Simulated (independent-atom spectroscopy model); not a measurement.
Ion backscattering of Ba₂YbB₂ClO₆

Material: Ba₂YbB₂ClO₆, density 4.925 g/cm³ (from a DFT-relaxed cell). Calculated for a thin film: kinematic factor at the mean atomic weight, Rutherford cross section in the laboratory frame with L'Ecuyer screening, area = atoms × cross section. Energy loss, isotope splitting and nuclear resonances are left out, resolution is ideal, and atoms about as light as the ion give no peak.

Conditions: 0.1 MeV ¹H ions, scattering angle 160°.

```
energy (keV)  assignment  relative intensity  kinematic factor  cross section (b/sr)
        69.6           B                0.87            0.6959                  3.37
        78.3           O                 6.7            0.7830                  8.68
        89.6          Cl                 5.0            0.8956                  38.9
        97.2          Ba               100.0            0.9719                   386
        97.8          Yb                74.9            0.9777                   579
```

Question: How do the shares of the listed intensity compare with the atomic fractions?

Answer: Ba: 53.3 % of the intensity, 16.7 % of the atoms; Yb: 40.0 % of the intensity, 8.3 % of the atoms; O: 3.6 % of the intensity, 50.0 % of the atoms; Cl: 2.7 % of the intensity, 8.3 % of the atoms; B: 0.5 % of the intensity, 16.7 % of the atoms. The Rutherford cross section grows roughly as Z².
